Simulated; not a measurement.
**RaF2 in the MoSi2-type structure**

Method: PBEsol, scalar-relativistic; no spin polarisation; PAW, 600 eV, 10×10×10 k-mesh, Gaussian smearing of 0.05 eV; PAW files: the program's generated set soft_2.

```
Ra F
1.0
    -1.84014    1.84014    3.93455
     1.84014   -1.84014    3.93455
     1.84014    1.84014   -3.93455
Ra F
1 2
Cartesian
  0.0000 0.0000 0.0000
  0.0000 0.0000 2.6898
  0.0000 0.0000 5.1793
```

The start was a prototype's sites filled with these elements. The Crystallography Open Database lists the compound in space group Fm-3m, so this is a trial structure.

The cell is relaxed to zero pressure at this level.

Path: Γ–X–P–N–Γ–M–S | S0–Γ | X–R | G–M, with Γ = (0.000, 0.000, 0.000), X = (0.000, 0.000, 0.500), P = (0.250, 0.250, 0.250), N = (0.000, 0.500, 0.000), M = (0.500, 0.500, -0.500), S = (0.305, 0.695, -0.305), S0 = (-0.305, 0.305, 0.305), R = (-0.109, 0.109, 0.500), G = (0.500, 0.500, -0.109) in reciprocal vectors of the calculation's cell.

Levels between -3 and 5 eV from the Fermi level at the path's named points:
| point | below E_F (eV) | above E_F (eV) |
| --- | --- | --- |
| Γ | -2.24 | 2.85 3.23 |
| X | -2.98 -2.63 |  |
| P |  |  |
| N |  | 4.30 4.73 |
| M |  | 2.24 4.45 |
| S and S0 | -2.79 | 4.07 4.96 |
| R | -2.68 |  |
| G | -2.68 |  |

(1) By these bands, is it a metal or an insulator, and if it has a gap, where are the band edges on this path?

Answer:

(1) An insulator with a gap of 4.49 eV on the path, the valence band topping at Γ and the conduction band bottoming at M; the smallest direct gap is 5.09 eV.

Formal charges Ra²⁺, F⁻ balance and leave closed shells on every ion, so a band insulator is expected, and the gap is 4.49 eV.

Semilocal functionals underestimate band gaps, commonly by a third or more. These numbers lack spin–orbit coupling.

The PBEsol single point behind this (3 atoms in its input) took 29 s (wall time) on 4 threads (processor not recorded). The program was a development build.
